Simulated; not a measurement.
Relaxation of TaRh$_{3}$

Theory: DFT PBEsol, scalar-relativistic, plane waves, PAW. Run with 420 eV cutoff, 12×12×12 k-mesh, Gaussian smearing of 0.10 eV, no spin polarisation.

What was changed: relaxed at 25 GPa.

Spin–orbit coupling is left out, which can shift energies with elements as heavy as these.

Other phases may be more stable at this pressure.

Command:

```bash
dft run input.yaml --threads 1 --pin off --max-ram 2560MiB --backend cpu --events-out ev --progress --plain --runs-dir out
```

Input:

```yaml
crystal:
  lattice:
    - [3.7521930399, 0.0, 0.0]
    - [0.0, 3.7521930399, 0.0]
    - [0.0, 0.0, 3.7521930399]
  atoms:
    - { symbol: Ta, position: [0.0, 0.0, 0.0] }
    - { symbol: Rh, position: [0.0, 0.5, 0.5] }
    - { symbol: Rh, position: [0.5, 0.0, 0.5] }
    - { symbol: Rh, position: [0.5, 0.5, 0.0] }
basis:
  ecutwfc: 420
kpoints:
  mp_grid: { grid: [12, 12, 12] }
hamiltonian:
  xc: pbesol
scf:
  occupations: { method: gaussian, width: 0.1 }
output:
  forces: true
  stress: true
  eigenvalues: true
relax:
  adjacent_minimum: "off"
  f_tol: 0.008
  max_steps: 50
  cell: { stress_tol: 0.08, p_target: 25.0 }
```

F is the free energy. Steps run on the plane waves of an earlier cell, but the last one, and at times one on the way, on a freshly chosen basis, so a repeated geometry can differ a little in energy. The relaxation lowers the enthalpy F + PV at the target pressure, so F itself can rise.

Steps:

| step | F − F(1) (eV) | largest force component (eV/Å) | V (Å³/atom) | P (GPa) |
| --- | --- | --- | --- | --- |
| 1 | 0.0000 | 0.000 | 13.207 | 25.83 |
| 2 | -0.0390 | 0.000 | 13.270 | 23.89 |
| 3 | -0.0170 | 0.000 | 13.234 | 25.00 |
| 4 | -0.0171 | 0.000 | 13.234 | 25.00 |

Relaxed structure:

```cif
data_structure
_symmetry_space_group_name_H-M 'P 1'
_symmetry_Int_Tables_number 1
_cell_length_a 3.7547
_cell_length_b 3.7547
_cell_length_c 3.7547
_cell_angle_alpha 90.000
_cell_angle_beta 90.000
_cell_angle_gamma 90.000
_cell_volume 52.93
loop_
_atom_site_label
_atom_site_type_symbol
_atom_site_fract_x
_atom_site_fract_y
_atom_site_fract_z
_atom_site_occupancy
Ta1 Ta 0.00000 0.00000 0.00000 1
Rh1 Rh 0.00000 0.50000 0.50000 1
Rh2 Rh 0.50000 0.00000 0.50000 1
Rh3 Rh 0.50000 0.50000 0.00000 1
```

The structure is cubic, space group Pm-3m (No. 221). The conventional cell has a = 3.755 Å, b = 3.755 Å, c = 3.755 Å, α = 90.00°, β = 90.00°, γ = 90.00°. Around Ta (site symmetry m-3m) lie 12 Rh at 2.66 Å. Rh (site symmetry 4/mmm) has 4 Ta at 2.66 Å and 8 Rh at 2.66 Å as nearest neighbours.

The run converged. The run took 34 s on 1 thread of Arm Neoverse V2, on a shared host, peak memory 0.42 GiB.